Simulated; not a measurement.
AgI (zinc blende, space group No. 216) at seven volumes, the unnamed program at the LDA level (PAW), scaled uniformly. One row is withheld.

```
V (Å³/atom)  P (GPa)
-----------  -------
29.099             ?
30.059          3.01
31.018          1.36
31.977          0.00
32.936         -1.13
33.896         -2.06
34.855         -2.83
```

Q: Fit the shown pressures and predict the withheld one.

A: Third-order Birch–Murnaghan: P = (3/2)B₀(x^(7/2) − x^(5/2))[1 + (3/4)(B′ − 4)(x − 1)] with x = (V₀/V)^(2/3). Least squares on the six rows gives V₀ = 31.976 Å³/atom, B₀ = 41.29 GPa, B′ = 5.33. At V = 29.099, x = 1.0649 and P = 5.01 GPa. The run itself gave 5.01 GPa.

Space group F-43m (zinc blende). The cell was relaxed with LDA under the symmetry of its start. No spin polarisation was allowed. Spin–orbit coupling is left out wherever it is not named.

Potentials: the earlier of the program's two PAW sets. The files were generated under PBE; for other functionals the program regenerates the frozen cores, and for LDA and PBEsol the local potential too.
